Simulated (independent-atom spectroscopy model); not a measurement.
Simulated: specular X-ray reflectivity by Parratt recursion with Névot-Croce roughness and Henke factors; no beam divergence or background; θ is the grazing angle of incidence, not 2θ. Photon energy 8047.8 eV (λ = 1.5406 Å).

Question: A film of Rh lies on Si (density 2.33 g/cm³, roughness 0.41 nm). What thickness, density and surface roughness give this curve?

```
θ (°)  log₁₀ R
 0.07    -0.01
 0.09    -0.01
 0.11    -0.02
 0.13    -0.02
 0.15    -0.02
 0.17    -0.03
 0.19    -0.03
 0.21    -0.04
 0.23    -0.04
 0.25    -0.05
 0.27    -0.05
 0.29    -0.06
 0.31    -0.07
 0.33    -0.07
 0.35    -0.09
 0.37    -0.10
 0.39    -0.12
 0.41    -0.15
 0.43    -0.20
 0.45    -0.32
 0.47    -0.52
 0.49    -0.76
 0.51    -0.84
 0.53    -0.99
 0.55    -1.26
 0.57    -1.12
 0.59    -1.27
 0.61    -1.65
 0.63    -1.44
 0.65    -1.40
 0.67    -1.75
 0.69    -1.96
 0.71    -1.64
 0.73    -1.65
 0.75    -2.04
 0.77    -2.25
 0.79    -1.88
 0.81    -1.84
 0.83    -2.17
 0.85    -2.58
 0.87    -2.18
 0.89    -2.01
 0.91    -2.21
 0.93    -2.74
 0.95    -2.57
 0.97    -2.23
 0.99    -2.25
 1.01    -2.63
 1.03    -3.03
 1.05    -2.56
```

Answer: The curve was made with thickness 43.1 nm, density 11.08 g/cm³ and roughness 0.25 nm. In a fit the fringe spacing fixes the thickness, the fringe contrast, and the critical angle where the film's is the higher one, the density, and the decay at high angle the roughness. Three successive clear minima on this grid, from 0.85° to 1.03°, give λ/(2Δsin θ) ≈ 49 nm without a refraction correction.
